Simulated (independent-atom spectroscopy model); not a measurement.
**Angle-resolved photoemission from 0.72 nm SnO₂ on Si**

Model calculation of the angle-resolved photoelectron peak ratio of a uniform film on a substrate, with effective attenuation lengths from TPP-2M inelastic mean free paths (nominal band gaps) corrected for elastic scattering by the single-scattering albedo, Dirac-Hartree-Slater cross sections, magic-angle geometry in the dipole approximation. Angles are from the surface normal. Film SnO₂ (6.81 g/cm³) on Si (2.33 g/cm³), photon energy 9251.7 eV, peaks Sn 2p3/2 (film) and Si 1s (substrate).

Attenuation lengths: 6.28 nm for the film peak in the film, 8.42 nm for the substrate peak in the film and 12.1 nm in the substrate.

The ratio is R = R∞·[1 − exp(−d/(L_f cos θ))]/exp(−d/(L_s cos θ)), with L_f and L_s the first two lengths and R∞ = 1.871 the ratio of the bulk signals, which holds the third.

```
emission angle (°)  film/substrate ratio
                 0                 0.221
                10                 0.224
                20                 0.235
                30                 0.256
                40                 0.291
                45                 0.316
                50                 0.349
                55                 0.393
```
